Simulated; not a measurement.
Rb₂InAgCl₆ in space group Fm-3m (No. 225; Rb on 8c, In on 4a, Ag on 4b, Cl on 24e) at seven volumes, the unnamed program at the LDA level (PAW), the cell held cubic and the atoms relaxed at each. One row is withheld.

| V (Å³/atom) | P (GPa) | gap on the k-mesh (eV) |
|---|---|---|
| 23.567 | ? | ? |
| 24.344 | 2.99 | 0.58 |
| 25.120 | 1.35 | 0.58 |
| 25.897 | 0.00 | 0.59 |
| 26.674 | -1.12 | 0.60 |
| 27.451 | -2.04 | 0.63 |
| 28.228 | -2.78 | 0.66 |

Q: Fit the shown pressures and predict the withheld one.

A: P = (3/2)B₀(x^(7/2) − x^(5/2))[1 + (3/4)(B′ − 4)(x − 1)] with x = (V₀/V)^(2/3). Least squares on the six rows gives V₀ = 25.894 Å³/atom, B₀ = 40.9 GPa, B′ = 5.49. At V = 23.567, x = 1.0648 and P = 4.99 GPa. The run itself gave 4.96 GPa.

Q: Do the same for the gap.

A: A parabola in y = ln(V/V₀) gives E_g = 0.59 + (0.4)y + (5)y² eV; at y = -0.0942 that is 0.59 eV with the unrounded coefficients. The run gave 0.58 eV.

The workflow started from a Materials Project entry (that database holds measured and hypothetical structures alike); the Crystallography Open Database copy checked does not list it. Its standing as an ambient phase is unchecked. Symmetry was held in the LDA relaxation. At this level the phase is dynamically unstable (imaginary phonons). The run is not spin-polarised. Scalar-relativistic: spin–orbit coupling is off unless named, which matters more the heavier the elements.

Potentials: the later of the program's two PAW sets.
